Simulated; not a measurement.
Sensitivity of the gradients in KBr with Ba replacing K to the input

Cell: a supercell of KBr (rock salt type, Fm-3m) built from an entry of the Crystallography Open Database (COD), with all atoms left at the host's positions.

```cif
data_K26BaBr27
_symmetry_space_group_name_H-M 'Fm-3m'
_symmetry_Int_Tables_number 225
_cell_length_a 19.8000
_cell_length_b 19.8000
_cell_length_c 19.8000
_cell_angle_alpha 90.000
_cell_angle_beta 90.000
_cell_angle_gamma 90.000
loop_
_atom_site_label
_atom_site_type_symbol
_atom_site_symmetry_multiplicity
_atom_site_Wyckoff_symbol
_atom_site_fract_x
_atom_site_fract_y
_atom_site_fract_z
Ba Ba 4 a 0.0000 0.0000 0.0000
K2 K 48 h 0.1667 0.1667 0.0000
K5 K 32 f 0.3333 0.1667 0.1667
K15 K 24 e 0.5000 0.5000 0.3333
Br28 Br 32 f 0.1667 0.1667 0.1667
Br30 Br 24 e 0.5000 0.5000 0.1667
Br32 Br 48 i 0.5000 0.3333 0.3333
Br41 Br 4 b 0.5000 0.5000 0.5000
```

One atom of each set is listed; the run and its k-mesh use a cell of 54 atoms with edges of 14.00, 14.00, 14.00 Å.

Reference run. The numbers come from a DFT calculation (PBE, plane waves and PAW, scalar-relativistic, collinear spin, 420 eV cutoff, Γ-centred 2×2×2 k-points, Fermi–Dirac smearing 0.01 eV). Start moments as typed (μB): 1 on each Ba, none on the rest.

Problem. The input is changed as follows: `scf.mixing.preconditioner`: not typed → local_kerker; `scf.occupations.width`: 0.01 → not typed; `scf.occupations.method`: fermi_dirac → tetrahedron. What happens to V_zz (10²¹ V/m²) and η?

Solution. 

| site | V_zz reference | η reference | V_zz changed | η changed |
| --- | --- | --- | --- | --- |
| Ba | 0.00 | – | 0.00 | – |
| K2 | -0.22 | 0.04 | -0.22 | 0.04 |
| K15 | 0.28 | 0.00 | 0.28 | 0.00 |
| Br28 | 0.39 | 0.00 | 0.45 | 0.00 |
| Br30 | 3.05 | 0.00 | 3.07 | 0.00 |
| Br32 | 0.55 | 0.45 | 0.59 | 0.36 |

The largest change of V_zz is on Br28, from 0.39 to 0.45. In per cent, |V_zz| changes by +1 on Br (all sites that start above 2). Other sites with |V_zz| of 0.02 or less aren't listed. SCF iterations: 22 and 15. New warnings: band table not solved further, stability check not made, tetrahedron derivatives may miss energy slope.

On the reference run: The defect repeats with the cell of 54 atoms, so it feels its images: sites between two images don't show the values beside a lone defect, and zeros or small values of η there can come from the images' arrangement. The defect cell has no gap above 0.1 eV on its mesh, so the values can hang on the smearing and the k-mesh. Without spin–orbit coupling (the program notes it for Ba) the gradients can shift by some per cent, and by up to a factor of two, as the program warns. The start moments die out, and the run ends without spin. The neighbours have not yet relaxed around the defect (largest force 0.23 eV/Å), so a real crystal will differ.

Cost: of two timed runs behind this (inputs of 54 atoms), the shorter took 2.1 min of wall time and the longer 2.9 min, on 4 threads of Arm Neoverse V2. Launch command: `dft run input.yaml --threads 4 --pin off --max-ram 10240MiB --backend cpu --events-out ev --progress --plain --runs-dir out`. The machines were shared, and the program was a development build.
